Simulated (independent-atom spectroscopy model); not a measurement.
X-ray reflectivity of GaN / SiO₂

Model calculation of the specular X-ray reflectivity by Parratt recursion with Névot-Croce roughness and Henke factors; no beam divergence or background; θ is the grazing angle of incidence, not 2θ. Photon energy 17479.3 eV; layers from the top.

| layer | density (g/cm³) | thickness (nm) | roughness of its top (nm) |
| --- | --- | --- | --- |
| GaN | 5.33 | 4.63 | 0.86 |
| SiO₂ | 2.2 | substrate | 0.26 |

(θ (°), log₁₀ R): (0.100, -0.14), (0.150, -0.81), (0.200, -1.24), (0.250, -1.66), (0.300, -2.12), (0.350, -2.67), (0.400, -3.42), (0.450, -4.95), (0.500, -4.47), (0.550, -4.02), (0.600, -3.96), (0.650, -4.06), (0.700, -4.27), (0.750, -4.54), (0.800, -4.85), (0.850, -5.09), (0.900, -5.21), (0.950, -5.26), (1.000, -5.32), (1.050, -5.40), (1.100, -5.51), (1.150, -5.64), (1.200, -5.76), (1.250, -5.87), (1.300, -5.98), (1.350, -6.08), (1.400, -6.18), (1.450, -6.28), (1.500, -6.38), (1.550, -6.48), (1.600, -6.58), (1.650, -6.68), (1.700, -6.78), (1.750, -6.88), (1.800, -6.98), (1.850, -7.07), (1.900, -7.17), (1.950, -7.27), (2.000, -7.37), (2.050, -7.47), (2.100, -7.57), (2.150, -7.67), (2.200, -7.77), (2.250, -7.87), (2.300, -7.98), (2.350, -8.08), (2.400, -8.18), (2.450, -8.29), (2.500, -8.39), (2.550, -8.50), (2.600, -8.60), (2.650, -8.71), (2.700, -8.82), (2.750, -8.92)

The reflectivity stays below one half from 0.15° on. Away from its ends the grid shows 1 minimum deeper than 0.02 in log₁₀ R, and log₁₀ R is -8.9 at 2.75°.
